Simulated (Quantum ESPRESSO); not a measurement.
Space group Fm-3m (No. 225); a = b = c = 6.7257 Å, α = β = γ = 90.00°

```tsv
atom	site	symmetry	x	y	z
Na	8c	-43m	0.2500	0.2500	0.2500
Se	4a	m-3m	0.0000	0.0000	0.0000
```
(The calculation used a cell of 3 atoms; values per cell refer to that cell.)

The PBEsol cell relaxed from Materials Project entry mp-1266 was given an isotropic strain of -0.7 % on all lattice vectors, and the atoms were relaxed again.

**Question.** What does norm-conserving PBEsol (Quantum ESPRESSO, 88 Ry, scalar-relativistic) give for the electronic structure near the Fermi level?

**Answer.** The PBEsol gap is direct, 2.05 eV at Γ. Spin-orbit splittings are left out.
